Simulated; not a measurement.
Computed properties of YGeO

YGeO:
```cif
data_Ge2O2Y2
_chemical_formula_sum 'Y2 Ge2 O2'
_space_group_name_H-M_alt 'P 1'
_space_group_IT_number 1
_cell_length_a 3.43324
_cell_length_b 3.43324
_cell_length_c 7.96332
_cell_angle_alpha 90.000
_cell_angle_beta 90.000
_cell_angle_gamma 90.000
loop_
_space_group_symop_operation_xyz
  'x, y, z'
loop_
_atom_site_label
_atom_site_type_symbol
_atom_site_fract_x
_atom_site_fract_y
_atom_site_fract_z
_atom_site_occupancy
Y1 Y 0.00000 0.50000 0.66882 1
Y2 Y 0.50000 0.00000 0.33118 1
Ge1 Ge 0.00000 0.00000 0.00000 1
Ge2 Ge 0.50000 0.50000 0.00000 1
O1 O 0.50000 0.00000 0.61178 1
O2 O 0.00000 0.50000 0.38822 1
```

Space group P4/nmm (No. 129); conventional cell a = b = 3.433 Å, c = 7.963 Å, α = β = γ = 90.00°.

Method: PBEsol in a plane-wave PAW code. Geometry: relaxed at this level of theory. Other levels are named where they apply.

Cell and energy:

```
Property                                                      Result
-----------------------------------------------------  -------------
Volume per atom                                             15.64 Å³
Density                                                   6.28 g/cm³
Formation energy from the elements (no fitted shifts)  -2.04 eV/atom
```

Electronic structure:

```
Property                                                                     Value
------------------------------------  --------------------------------------------
Electronic character                                             metallic (no gap)
Density of states at the Fermi level  0.34 states/eV per atom (mean over ±0.08 eV)
```

Mechanics:

```
Quantity                             Result
----------------------------------  -------
Bulk modulus (Birch–Murnaghan fit)  115 GPa
Pressure derivative B′                  4.9
```

The start of the workflow was typed in or built on a structure type; neither database checked (COD, Materials Project) lists it. Its standing as an ambient phase is unchecked. The cell was relaxed with PBEsol under the symmetry of its start; whether a distortion lowers the energy is not shown. The run is not spin-polarised. The volume moved by -16 % from the start of the relaxation. The references are the lowest solids computed at this level, not always the standard phases (solids in place of the gases). Spin–orbit coupling is left out wherever it is not named.

Potentials: the earlier of the program's two PAW sets. The files were generated under PBE; for other functionals the program regenerates the frozen cores, and for LDA and PBEsol the local potential too.
